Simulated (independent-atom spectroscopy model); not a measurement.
k-ratios are calculated against notional pure-element standards by Monte Carlo with 8000 tracks; absorption is included, secondary fluorescence is not, and H to Be give no line.

Q: At 20 keV and take-off angle 52.5° a compound of density 7.26 g/cm³ gives the k-ratios Ce Lα 0.651, Sb Lα 0.293. It holds only these elements. What is its simplest formula?

A: The composition follows by iterating the matrix correction: Ce₂Sb, with mass fractions Ce 69.7 %, Sb 30.3 %. The matrix corrections, mass fraction over k-ratio, are Ce 1.07, Sb 1.03; the escaping fractions of the generated X-rays are Ce 0.86, Sb 0.84.

Run: 1.0 s of CPU time on 1 thread of Intel(R) Xeon(R) Processor @ 2.60GHz (shared host), peak memory 0.87 GiB. The time includes the standards where they had not yet been cached.
